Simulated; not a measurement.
Input file for the program:

Input:
```yaml
crystal:
  lattice:
    - [3.5022649112, 0.0, 0.0]
    - [-1.7511324556, 3.0636872564, 0.0]
    - [0.0, 0.0, 45.0]
  periodic: [true, true, false]
  atoms:
    - { symbol: P, position: [0.3333333333, 0.6666666667, 0.3967444661] }
    - { symbol: Si, position: [0.6666666667, 0.3333333333, 0.4188570797] }
    - { symbol: P, position: [0.6666666667, 0.3333333333, 0.4683336649] }
    - { symbol: Ti, position: [0.0, 0.0, 0.5] }
    - { symbol: P, position: [0.3333333333, 0.6666666667, 0.5316663351] }
    - { symbol: Si, position: [0.3333333333, 0.6666666667, 0.5811429203] }
    - { symbol: P, position: [0.6666666667, 0.3333333333, 0.6032555339] }
kpoints:
  mp_grid: { grid: [24, 24, 1] }
basis: { xc_grid: 2 }
hamiltonian:
  xc: pbe
  pseudopotentials: { kind: paw }
scf:
  occupations: { method: gaussian, width: 0.05 }
relax:
  f_tol: 0.005
  max_steps: 150
output:
  eigenvalues: true
  stress: true
  write_potential: true
  volumetric_format: []
```

Output (shortened):

```
WARN output.stress: scf.convergence.dr2_threshold = 2.5e-8 eV (the default of a walk held to its f_tol) is looser than the 7e-10 eV advised for a printed …
Relaxation: its limit of steps is 150 (relax.max_steps)
Pseudopotentials: kind: paw
Pseudopotential: P, paw, valence charge 5
Pseudopotential: Si, paw, valence charge 4
Pseudopotential: Ti, paw, valence charge 12
Functional definition: PBE
Crystal: 7 atoms, lattice volume = 482.843 Å³
Basis set: ecut = 420 eV, 9385 PW (Γ), exchange–correlation on 48×48×640 points (8 copies of the dense FFT grid, shifted against one another)
Bands: 27, of which v1, the nominal top of the filled ones, is band 20 counted from 1 (19 counted from 0)
Symmetry: 4 space group operations
Space group: C2/m (ITA 12), of the structure as read, at distance tolerance 7.8e-5 Å
k-points: 157 of 576
Initial wavefunctions: pseudopotential atomic-orbital guess
Eigensolver: davidson
Functional: x = pbe(κ = 0.804, μ = 0.2195149727645171), c = pbe(β = 0.06672455060314922)
all-band conjugate gradients solve this SCF's bands
SCF 1 converged in 7 iterations: F = -6796.705962 eV  dr2 = 4.20e-8
relax step   1: F+E_penalty+E_count = -6796.70596210 eV  Δ(F+E_penalty+E_count) = +0.000e0 eV  max|allowed force component| = 8.834e-2 eV/Å  Δτ_max = 0.0000 Å  (7 SCF iters, dr2 threshold 6.25e-7 eV, accepted)
density extrapolation: transplant  |δρ|_rms = 2.044e-2 e/Å³  SAD shift = 2.429e-3 e/Å³
Crystal: 7 atoms, lattice volume = 482.843 Å³
Initial density: handed on by an earlier stage of this run
Initial wavefunctions: those handed on with the density
SCF 2 converged in 8 iterations: F = -6796.707544 eV  dr2 = 4.74e-10
relax step   2: F+E_penalty+E_count = -6796.70754443 eV  Δ(F+E_penalty+E_count) = -1.582e-3 eV  max|allowed force component| = 2.503e-2 eV/Å  Δτ_max = 0.0198 Å  (8 SCF iters, dr2 threshold 4.88e-7 eV, accepted)
density extrapolation: transplant  |δρ|_rms = 2.038e-2 e/Å³  SAD shift = 4.995e-4 e/Å³
Crystal: 7 atoms, lattice volume = 482.843 Å³
SCF 3 converged in 6 iterations: F = -6796.707692 eV  dr2 = 1.37e-8
relax step   3: F+E_penalty+E_count = -6796.70769213 eV  Δ(F+E_penalty+E_count) = -1.477e-4 eV  max|allowed force component| = 6.189e-3 eV/Å  Δτ_max = 0.0039 Å  (6 SCF iters, accepted)
density extrapolation: transplant  |δρ|_rms = 2.038e-2 e/Å³  SAD shift = 1.201e-4 e/Å³
Crystal: 7 atoms, lattice volume = 482.843 Å³
SCF 4 converged in 4 iterations: F = -6796.707698 eV  dr2 = 1.18e-8
relax step   4: F+E_penalty+E_count = -6796.70769819 eV  Δ(F+E_penalty+E_count) = -6.060e-6 eV  max|allowed force component| = 6.514e-4 eV/Å  Δτ_max = 0.0009 Å  (4 SCF iters, accepted)
WARN: The output density's exchange-correlation potential varies sharply where the density is thin …
SCF converged after 4 iterations
Stability not checked: this state was not tested for a lower state beside it, because too few of the mixer's solves of this state at the end of the SCF gave a …
Free energy (F): -6796.707698 eV
Harris-Foulkes:  -6796.707698 eV  (|F-HF|=9.17e-9)
Internal energy: -6796.705178 eV  (E = F + TS)
E sigma→0 (E₀):  -6796.706438 eV
Entropy (-TS):   -0.002520 eV (-0.360 meV/atom)
Fermi energy:    -5.069272 eV
--- Per-component energies (eV) ---
  E_band       = -689.792625
  E_kinetic    = 635.694384
  E_local      = -107135.246923  (includes V_loc(G=0)·N_el)
  E_nonlocal   = 194.064529
  E_hartree    = 53140.284248
  E_xc         = -454.770275
  E_vxc        = -459.689083  (∫ρ·V_xc dr)
  E_paw        = -4350.101784  (= ΣΔE_a)
  E_vpaw       = -205.176923  (= ΣTr[D̂ρ^β])
  E_aug_tail   = 0.000141  (compensation charges beyond the density's cutoff)
  E_ewald      = 51173.370501
  E_smearing   = -0.002520  (= −TS)
  E_closure    =  0.000000  (closes the sum)
  Σ components = -6796.707698   (vs F -6796.707698, Δ=0.00e0)
--- Forces (eV/Å), atoms counted from 1 ---
  atom   1  P      0.00000000     0.00017534    -0.00036798
  atom   2  Si     0.00000000    -0.00004898     0.00019974
  atom   3  P      0.00000000    -0.00065143     0.00022038
  atom   4  Ti     0.00000000     0.00000000     0.00000000
  atom   5  P      0.00000000     0.00065143    -0.00022038
  atom   6  Si     0.00000000     0.00004898    -0.00019974
  atom   7  P      0.00000000    -0.00017534     0.00036798
  max |Σ_I F_I| component: 0.0 eV/Å
--- 2D stress c σ (N/m, compression-positive) ---
        1.699981       0.000000       0.000000
        0.000000       0.473769       0.000000
        0.000000       0.000000       0.000000
  P = ½ c Tr σ = 1.0869 N/m
  The stress holds the Pulay correction. Without it, at fixed plane waves: P = 1.0629 N/m
  The stress includes an estimate of the error left by incomplete SCF convergence (largest component -0.0006 N/m; it does not cover the PAW one-centre terms).
--- Band table (eV; the first three rows and the last of 157) ---
  k-point 0: bands = ["-62.1292", "-38.4007", "-38.3981", "-38.3246", "-18.6793", "-18.6375", "-16.6559", "-15.6357", "-11.7971", "-10.2807", "-7.9634", "-7.0470", "-6.9807", "-6.5169", "-6.4600", "-6.4203", "-6.4167", "-6.3275", "-4.6368", "-4.3455", …
  k-point 1: bands = ["-62.1291", "-38.4022", "-38.3985", "-38.3243", "-18.6562", "-18.6146", "-16.6350", "-15.6243", "-11.7795", "-10.2770", "-7.9479", "-7.1202", "-6.9799", "-6.7198", "-6.6563", "-6.4695", "-6.3685", "-6.3669", "-4.7104", "-4.4673", …
  k-point 2: bands = ["-62.1287", "-38.4069", "-38.3995", "-38.3236", "-18.5873", "-18.5462", "-16.5729", "-15.5906", "-11.7283", "-10.2690", "-7.9040", "-7.3821", "-7.2196", "-7.0114", "-6.9851", "-6.6046", "-6.4668", "-6.3261", "-5.0535", "-4.6195", …
  k-point 156: bands = ["-62.1212", "-38.4774", "-38.4398", "-38.3077", "-16.4116", "-16.3897", "-15.1637", "-15.0266", "-12.5634", "-12.4384", "-10.0871", "-9.9903", "-9.4534", "-9.3408", "-8.7395", "-8.0576", "-7.5148", "-7.0357", "-6.8188", "-6.7124", …
  band table: 27 of 27 bands, residual norms ≤ 1.0e-3 eV
--- Relaxed structure (4 steps of the walk, 4 accepted, 0 SCFs on fresh bases) ---
  F+E_penalty+E_count = -6796.70769819 eV   max|allowed force component| = 6.514e-4 eV/Å
  cell:  # Å, volume = 482.8430 Å³
    - [3.5022649112, 0.0, 0.0]
    - [-1.7511324556, 3.0636872564, 0.0]
    - [0.0, 0.0, 45.0]
  atoms:
    - { symbol: P, position: [0.33578238091781293, 0.6715647618356259, 0.39643552119551967] }
    - { symbol: Si, position: [0.6682901428598091, 0.3365802857196185, 0.41869977455882407] }
    - { symbol: P, position: [0.6675376463773862, 0.3350752927547725, 0.4681503968076826] }
    - { symbol: Ti, position: [0.0, 1.8199954565924866e-19, 0.5] }
    - { symbol: P, position: [0.33246235362261395, 0.6649247072452279, 0.5318496031923174] }
    - { symbol: Si, position: [0.3317098571401908, 0.6634197142803816, 0.5813002254411761] }
    - { symbol: P, position: [0.664217619082187, 0.3284352381643741, 0.6035644788044804] }
```

Cost: around 561 CPU-seconds (rough) on shared cores.

This run is a variant of the relaxed cell: strain -1 % along x, +0 % along y, atoms relaxed.

The layer was typed in or built on a layer type; whether it exists free-standing was not checked. The strained cell keeps its size and symmetry.

Potentials: the later of the program's two PAW sets.

The program is a plane-wave DFT code.
